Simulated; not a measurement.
TiSiB (Cmcm) was relaxed and computed twice (plane waves, PAW), once with PBE and once with PBEsol.

```
                                                                     run 1                                                                          run 2
--------------  ----------------------------------------------------------  -----------------------------------------------------------------------------
cell            a = 3.309 Å, b = 13.270 Å, c = 3.068 Å, α = β = γ = 90.00°  a = 3.2753 Å, b = 13.1535 Å, c = 3.0506 Å, α = 90.00°, β = 90.00°, γ = 90.00°
ΔH_f (eV/atom)                                                       -0.67                                                                          -0.76
```

Question: Which run used which functional?

Answer: Run 1 is PBE, run 2 is PBEsol.

Typed or built starts, not in the databases checked: TiSiB, Cmcm (Si on 4c, B on 4c, Ti on 4c). All cells were relaxed under the symmetry of their starts (and spin orders); stability against distortions was not tested throughout. Rows with no word on spin ran without spin polarisation.

Potentials: the later of the program's two PAW sets.

The program is a plane-wave DFT code.

Formation energies count from the lowest solids of the elements computed at the same level, not from gases.
